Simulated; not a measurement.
## Two-dimensional B, first-principles data

B:
```
CELL_PARAMETERS angstrom
      2.92172     0.00000     0.00000
      0.00000     5.05462     0.00000
      0.00000     0.00000    33.00000
ATOMIC_POSITIONS crystal
  B  0.00000 0.32938 0.45359
  B  0.00000 0.67062 0.45359
  B  0.50000 0.16268 0.45366
  B  0.50000 0.50000 0.45125
  B  0.50000 0.83732 0.45366
  B  0.00000 0.32938 0.54641
  B  0.00000 0.67062 0.54641
  B  0.50000 0.16268 0.54634
  B  0.50000 0.50000 0.54875
  B  0.50000 0.83732 0.54634
```
The layer is periodic in x and y and isolated along z.

Method: DFT-r²SCAN+D4 with PAW potentials. Lattice and atoms are relaxed at this level; other levels are named.

**Structure**

| Quantity | Value |
|---|---|
| In-plane lattice | a = 2.922 Å, b = 5.055 Å |
| Distance between the outermost nuclei | 3.22 Å |

**Electronic structure**

| Quantity | Value |
|---|---|
| Electronic character | metallic |
| Work function | 5.02 eV |

Space group Pmmm (bilayer, started AA). The layer was typed in or built on a layer type; whether it exists free-standing was not checked. The cell was relaxed with r²SCAN+D4 under the symmetry of its start; its stability against distortions is not shown here.

Potentials: the later of the program's two PAW sets.
